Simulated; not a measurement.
MgO:
```cif
data_Mg2O2
_chemical_formula_sum 'Mg2 O2'
_space_group_name_H-M_alt 'P63/mmc'
_space_group_IT_number 194
_space_group_name_Hall '-P 6c 2c'
_cell_length_a 2.92101
_cell_length_b 2.92101
_cell_length_c 5.08916
_cell_angle_alpha 90.000
_cell_angle_beta 90.000
_cell_angle_gamma 120.000
loop_
_atom_site_label
_atom_site_type_symbol
_atom_site_symmetry_multiplicity
_atom_site_Wyckoff_symbol
_atom_site_fract_x
_atom_site_fract_y
_atom_site_fract_z
_atom_site_occupancy
Mg1 Mg 2 a 0.00000 0.00000 0.00000 1
O1 O 2 c 0.33333 0.66667 0.25000 1
```

Relaxed at zero pressure with plane-wave PAW HSE06.

Task: The volume is raised by 3 % and shape and atoms relax at that volume. What pressure results, and how do the axes share the change?

Result: -4.5 GPa; a 1.0 %, b 1.0 %, c 0.9 %; the energy rises by 4 meV/atom.

Task: The gap sampled on the k-mesh is 6.22 eV before. And after?

Result: 5.93 eV.

Task: Give the new structure.

Result: 
Space group P6₃/mmc (No. 194); a = b = 2.9509 Å, c = 5.1363 Å, α = β = 90.00°, γ = 120.00°

```csv
atom,site,symmetry,x,y,z
Mg,2a,-3m.,0.0000,0.0000,0.0000
O,2c,-6m2,0.3333,0.6667,0.2500
```

The phase is kept; no other phase was compared at this pressure.

Space group P6_3/mmc (NiAs type). The cell is a constructed one: a structure type filled with these elements; the Crystallography Open Database copy checked does not list it. It is not the phase usual at ambient conditions (space group No. 225). The HSE06 relaxation kept the symmetry of its start; its stability against distortions is not shown here.

Potentials: the later of the program's two PAW sets.
